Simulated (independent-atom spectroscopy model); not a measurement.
Simulated: angle-resolved photoelectron peak ratio of a uniform film on a substrate, with effective attenuation lengths from TPP-2M inelastic mean free paths (nominal band gaps) corrected for elastic scattering by the single-scattering albedo, Dirac-Hartree-Slater cross sections, magic-angle geometry in the dipole approximation. Angles are from the surface normal. Film La₂O₃ (6.1 g/cm³) on Si (2.33 g/cm³), photon energy 1253.6 eV, peaks La 3d5/2 (film) and Si 2s (substrate).

Attenuation lengths: 0.813 nm for the film peak in the film, 1.72 nm for the substrate peak in the film and 2.33 nm in the substrate.

Problem. The model is R = R∞·[1 − exp(−d/(L_f cos θ))]/exp(−d/(L_s cos θ)), with L_f and L_s the lengths of the film and substrate peaks in the film, and R∞ = 4.793 the ratio of the two bulk signals. How thick is the film?

```
emission angle (°)  film/substrate ratio
                 0                  28.3
                10                  29.2
                20                  31.9
                30                  37.8
                40                  49.8
                45                  60.7
                50                  78.5
                55                   110
```

Solution. d = 3.1 nm. At normal emission 1 − exp(−d/L_f) = 0.978 and exp(−d/L_s) = 0.166, which gives R ≈ 28.3.
